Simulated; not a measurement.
# Property card for two-dimensional Mo$_{2}$NO$_{2}$

Mo₂NO₂:
```
CELL_PARAMETERS angstrom
      2.84798     0.00000     0.00000
     -1.42399     2.46642     0.00000
      0.00000     0.00000    37.00000
ATOMIC_POSITIONS crystal
  O  0.00000 0.00000 0.43017
  Mo 0.66667 0.33333 0.46205
  N  0.00000 0.00000 0.50000
  Mo 0.33333 0.66667 0.53795
  O  0.00000 0.00000 0.56983
```
The layer is periodic in x and y and isolated along z.

Method: r²SCAN+D4 (plane waves, PAW). Lattice and atoms are relaxed at this level; other levels are named.

### Structure

- In-plane lattice: a = 2.848 Å
- Distance between the outermost nuclei: 5.17 Å

### Electronic structure

- Electronic character = metallic
- Work function = 5.69 eV
- Gap with spin–orbit coupling = none

Space group P-3m1 (M2XT2 MXene (hcp sites)-type). The layer was typed in or built on a layer type; whether it exists free-standing was not checked. Symmetry was held in the r²SCAN+D4 relaxation; its stability against distortions is not shown here. The workflow began spin-polarised and lost its moments. No Hubbard U is applied. Scalar-relativistic: spin–orbit coupling is off unless named, which matters more the heavier the elements.

Potentials: the later of the program's two PAW sets.
